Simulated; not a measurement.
Input file for the program:

Input:
```yaml
crystal:
  lattice:
    - [0.0, 1.9, 1.9]
    - [1.9, 0.0, 1.9]
    - [1.9, 1.9, 0.0]
  atoms:
    - { symbol: Rh, position: [0.0, 0.0, 0.0] }
kpoints:
  mp_grid: { grid: [15, 15, 15] }
hamiltonian:
  xc: r2scan
  pseudopotentials: { kind: paw }
scf:
  occupations: { method: gaussian, width: 0.1 }
relax:
  f_tol: 0.02
  max_steps: 150
  cell: {}
output: { eigenvalues: true }
```

Output (shortened):

```
Pseudopotential: Rh, paw, valence charge 17
Functional definition: r2SCAN
Crystal: 1 atoms, lattice volume = 13.718 Å³
Basis set: ecut = 500 eV, 339 PW (Γ), exchange–correlation on 80×80×80 points (64 copies of the dense FFT grid, shifted against one another)
Bands: 13, of which v1, the nominal top of the filled ones, is band 9 counted from 1 (8 counted from 0)
Symmetry: 48 space group operations
Space group: Fm-3m (ITA 225), of the structure as read, at distance tolerance 2.4e-5 Å
k-points: 120 of 3375
SCF iter   1: F=—  HF=-6415.264613 eV  |F-HF|=—  |Δ(HF+E_count)|=         —  Δρ=1.04e-2  dr2=3.68e-3  dr2_τ=1.00e-2  ethr=1.77e-3  ⟨swp⟩=5.3  Hψ=8842  notcnv=0
preconditioner: auto → none
SCF iter   2: F=—  HF=-6415.275691 eV  |F-HF|=—  |Δ(HF+E_count)|=   1.11e-2  Δρ=5.60e-3  dr2=1.23e-3  dr2_τ=1.69e-4  ethr=2.16e-5  ⟨swp⟩=2.0  Hψ=3561  notcnv=0  defer=32
SCF iter   3: F=—  HF=-6415.276084 eV  |F-HF|=—  |Δ(HF+E_count)|=   3.93e-4  Δρ=1.36e-3  dr2=2.48e-4  dr2_τ=2.56e-5  ethr=7.23e-6  ⟨swp⟩=2.1  Hψ=2115  notcnv=0  defer=32
SCF iter   4: F=—  HF=-6415.276030 eV  |F-HF|=—  |Δ(HF+E_count)|=   5.36e-5  Δρ=3.05e-4  dr2=3.68e-6  dr2_τ=3.45e-6  ethr=1.46e-6  ⟨swp⟩=2.5  Hψ=2311  notcnv=0  defer=32
SCF iter   5: F=—  HF=-6415.276034 eV  |F-HF|=—  |Δ(HF+E_count)|=   4.16e-6  Δρ=8.73e-5  dr2=2.21e-7  dr2_τ=6.65e-8  ethr=2.17e-8  ⟨swp⟩=2.7  Hψ=2584  notcnv=0  defer=32
SCF iter   6: F=-6415.276035 eV  HF=-6415.276035 eV  |F-HF|=3.12e-10  |Δ(HF+E_count)|=   5.68e-7  Δρ=1.11e-5  dr2=3.35e-9  dr2_τ=6.09e-9  ethr=5.88e-10  ⟨swp⟩=5.9  Hψ=7484  notcnv=0
SCF 1 converged in 6 iterations: F = -6415.276035 eV  dr2 = 3.35e-9
relax step   1: F+E_penalty+E_count = -6415.27603485 eV  Δ(F+E_penalty+E_count) = +0.000e0 eV  max|allowed force component| = 0.000e0 eV/Å  Δτ_max = 0.0000 Å  P = -0.057 GPa  Ω = 13.718 Å³  (6 SCF iters, dr2 threshold 1.00e-7 eV, accepted)
Crystal: 1 atoms, lattice volume = 13.713 Å³
Basis set: ecut = 500 eV, 331 PW (Γ), exchange–correlation on 80×80×80 points (64 copies of the dense FFT grid, shifted against one another)
iter 1 solved again at ethr=3.29e-9 eV; its pass at ethr=3.10e-3 eV (dr2=5.59e-7 eV) is discarded
SCF iter   1: F=—  HF=-6415.276032 eV  |F-HF|=—  |Δ(HF+E_count)|=         —  Δρ=6.48e-5  dr2=5.53e-7  dr2_τ=4.33e-6  ethr=3.29e-9  ⟨swp⟩=2.0  Hψ=10237  notcnv=0
preconditioner: auto → none
SCF iter   2: F=—  HF=-6415.276036 eV  |F-HF|=—  |Δ(HF+E_count)|=   4.57e-6  Δρ=5.33e-5  dr2=3.19e-7  dr2_τ=4.28e-8  ethr=3.25e-9  ⟨swp⟩=2.0  Hψ=2399  notcnv=0
SCF iter   3: F=—  HF=-6415.276036 eV  |F-HF|=—  |Δ(HF+E_count)|=   9.03e-8  Δρ=1.81e-5  dr2=2.75e-8  dr2_τ=3.58e-9  ethr=1.87e-9  ⟨swp⟩=2.3  Hψ=2195  notcnv=0
SCF iter   4: F=—  HF=-6415.276036 eV  |F-HF|=—  |Δ(HF+E_count)|=  3.62e-10  Δρ=9.33e-6  dr2=1.12e-8  dr2_τ=5.19e-10  ethr=4.78e-11  ⟨swp⟩=4.3  Hψ=5223  notcnv=0
SCF iter   5: F=-6415.276036 eV  HF=-6415.276036 eV  |F-HF|=2.21e-9  |Δ(HF+E_count)|=   2.14e-9  Δρ=4.97e-6  dr2=3.26e-9  dr2_τ=8.97e-11  ethr=4.78e-11  ⟨swp⟩=3.1  Hψ=4138  notcnv=0
SCF 2 converged in 5 iterations: F = -6415.276036 eV  dr2 = 3.26e-9
relax step   2: F+E_penalty+E_count = -6415.27603614 eV  Δ(F+E_penalty+E_count) = -1.282e-6 eV  max|allowed force component| = 0.000e0 eV/Å  Δτ_max = 0.0000 Å  P = +0.047 GPa  Ω = 13.713 Å³  energy of the carried Pulay correction = +1.128e-6 eV  (5 SCF iters, …
Crystal: 1 atoms, lattice volume = 13.713 Å³
iter 1 solved again at ethr=2.48e-8 eV; its pass at ethr=3.10e-3 eV (dr2=4.21e-6 eV) is discarded
SCF iter   1: F=—  HF=-6415.276036 eV  |F-HF|=—  |Δ(HF+E_count)|=         —  Δρ=4.85e-6  dr2=3.07e-9  dr2_τ=1.65e-10  ethr=2.48e-8  ⟨swp⟩=2.9  Hψ=12969  notcnv=0
preconditioner: auto → none
SCF iter   2: F=—  HF=-6415.276036 eV  |F-HF|=—  |Δ(HF+E_count)|=   3.60e-8  Δρ=1.30e-6  dr2=1.21e-10  dr2_τ=9.00e-11  ethr=1.80e-11  ⟨swp⟩=2.2  Hψ=2628  notcnv=0
SCF iter   3: F=—  HF=-6415.276036 eV  |F-HF|=—  |Δ(HF+E_count)|=  2.73e-12  Δρ=4.34e-7  dr2=1.36e-11  dr2_τ=1.80e-12  ethr=1.00e-12  ⟨swp⟩=7.0  Hψ=8275  notcnv=0
SCF iter   4: F=-6415.276036 eV  HF=-6415.276036 eV  |F-HF|=2.73e-12  |Δ(HF+E_count)|=  3.64e-12  Δρ=1.58e-7  dr2=2.08e-12  dr2_τ=7.63e-13  ethr=1.00e-12  ⟨swp⟩=5.0  Hψ=5542  notcnv=0
SCF 3 converged in 4 iterations: F = -6415.276036 eV  dr2 = 2.08e-12
relax step   3: F+E_penalty+E_count = -6415.27603578 eV  Δ(F+E_penalty+E_count) = +3.606e-7 eV  max|allowed force component| = 0.000e0 eV/Å  Δτ_max = 0.0000 Å  P = +0.047 GPa  Ω = 13.713 Å³  stress off target by 4.73e-2 GPa  SCF on the basis re-selected at …
basis re-selected at this cell: Δ(F+E_penalty+E_count) = +3.606e-7 eV, ΔP = +0.000 GPa vs the last step
SCF converged after 4 iterations
Stability not checked: this state was not tested for a lower state beside it, because too few of the mixer's solves of this state at the end of the SCF gave a …
Free energy (F): -6415.276036 eV
Harris-Foulkes:  -6415.276036 eV  (|F-HF|=2.73e-12)
Internal energy: -6415.269750 eV  (E = F + TS)
E sigma→0 (E₀):  -6415.272893 eV
Entropy (-TS):   -0.006285 eV (-6.285 meV/atom)
Fermi energy:    22.290232 eV
--- Per-component energies (eV) ---
  E_band       = -101.516067
  E_kinetic    = 573.174185
  E_local      = -1560.637042  (includes V_loc(G=0)·N_el)
  E_nonlocal   = 355.271242
  E_hartree    = 549.132571
  E_xc         = -216.851135
  E_vxc        = -314.189320  (∫ρ·V_xc dr)
  E_paw        = -3604.168677  (= ΣΔE_a)
  E_vpaw       = -274.654903  (= ΣTr[D̂ρ^β])
  E_aug_tail   = 0.000695  (compensation charges beyond the density's cutoff)
  E_vtau       = 21.253998  (kinetic-family band-sum trace: ∫τ·v_τ [+ j·A + Jᵃ·Aᵃ] dr)
  E_ewald      = -2510.821630
  E_core_change = -0.369959  (= ΣΔE_core)
  E_smearing   = -0.006285  (= −TS)
  E_closure    =  0.000000  (closes the sum)
  Σ components = -6415.276036   (vs F -6415.276036, Δ=0.00e0)
  [band-id]    e_kinetic+e_local+e_nonlocal+2·e_hartree+e_vxc+e_vpaw+e_augmentation_tail+e_vtau = -101.516001   (vs E_band -101.516067, Δ=6.58e-5)
--- Forces (eV/Å), atoms counted from 1 ---
  atom   1  Rh     0.00000000     0.00000000     0.00000000
  max |Σ_I F_I| component: 0.0 eV/Å
--- Stress (GPa, compression-positive) ---
        0.047312       0.000000       0.000000
        0.000000       0.047312       0.000000
        0.000000       0.000000       0.047312
  P = ⅓ Tr σ = 0.0473 GPa (0.473 kbar)
--- Band table (eV; the first three rows and the last of 120) ---
  k-point 0: bands = ["-58.8826", "-25.5154", "-25.5154", "-25.5154", "14.1097", "19.0927", "19.0927", "19.0927", "21.1932", "21.1932", "38.7536", "44.4058", "44.4058"]
  k-point 1: bands = ["-58.8773", "-25.5504", "-25.5201", "-25.5201", "14.2965", "19.0109", "19.1652", "19.1652", "21.1539", "21.1539", "39.0184", "43.4861", "44.6745"]
  k-point 2: bands = ["-58.8622", "-25.6486", "-25.5334", "-25.5334", "14.8183", "18.8275", "19.3391", "19.3391", "21.0883", "21.0883", "39.6844", "41.6698", "45.4456"]
  k-point 119: bands = ["-58.7179", "-26.0494", "-26.0139", "-25.8007", "17.0728", "18.0506", "18.6355", "21.0149", "23.2450", "32.0638", "32.1417", "34.5378", "36.0204"]
--- Relaxed structure (2 steps of the walk, 2 accepted, 1 SCFs on fresh bases) ---
  F+E_penalty+E_count = -6415.27603578 eV   max|allowed force component| = 0.000e0 eV/Å   (the final SCF, on the basis selected at the relaxed cell)
  cell:  # Å, volume = 13.7129 Å³
    - [0.0, 1.8997658004067615, 1.8997658004067615]
    - [1.8997658004067615, 0.0, 1.8997658004067615]
    - [1.8997658004067615, 1.8997658004067615, 0.0]
  atoms:
    - { symbol: Rh, position: [0.0, 0.0, 0.0] }
```

Cost: roughly 13 core-seconds on shared cores.

The r²SCAN relaxation kept the symmetry of its start. The run is not spin-polarised. Scalar-relativistic: spin–orbit coupling is off unless named, which matters more the heavier the elements.

Potentials: the later of the program's two PAW sets.

The program is a plane-wave DFT code.
